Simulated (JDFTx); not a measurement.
AlB2(0001) slab cut from bulk AlB2 (space group P6/mmm, indices of the conventional cell, lattice of the Materials Project entry mp-944, not re-optimised): 8 atoms in 5 planes, a 1x1 cell of 7.75 Å² (|a| = 2.991, |b| = 2.991 Å), 6.3 Å between the outermost planes, B outermost, slab composition Al2B6, cell height 22.5 Å, 8×8×1 k mesh, Fermi smearing 0.01 Ha, no spin polarisation. Whether this polymorph is the ambient one wasn't checked.

Profiles through the double layer of this slab, charged, in CANDLE, water, 0.5 M NaCl; PBE, GBRV ultrasoft potentials, plane waves to 20/100 Ha, JDFTx (a modified build). z is the height above the outermost atoms, φ the plane-averaged electrostatic potential energy of an electron (zero in the bulk liquid), ρ_b the bound charge of solvent and ions, s the cavity shape function (0 in the solid, 1 in the liquid).

```csv
z (Å),n (e/Å³),s,φ (eV),ρ_b (10⁻³ e/Å³)
0.85,0.1707,0.00,-2.061,-0.01
1.32,0.0454,0.00,-1.037,-0.95
1.79,0.0104,0.00,-0.197,-5.05
2.25,0.0023,0.11,-0.049,-0.65
2.72,0.0005,0.39,-0.033,0.32
3.19,0.0001,0.69,-0.027,0.07
3.66,0.0000,0.94,-0.024,0.01
4.13,0.0000,1.00,-0.021,0.00
4.60,0.0000,1.00,-0.019,0.00
5.07,0.0000,1.00,-0.017,0.00
5.54,0.0000,1.00,-0.015,0.00
6.00,0.0000,1.00,-0.014,0.00
6.47,0.0000,1.00,-0.012,0.00
6.94,0.0000,1.00,-0.011,0.00
7.41,0.0000,1.00,-0.010,0.00
7.88,0.0000,1.00,-0.009,0.00
```

Is the electrode positively or negatively charged, and roughly by how much?

Positively: σ = 4.7 μC/cm² per face. The liquid's bound charge is of the opposite sign overall, and far from the surface φ decays with the screening length (4.3 Å).
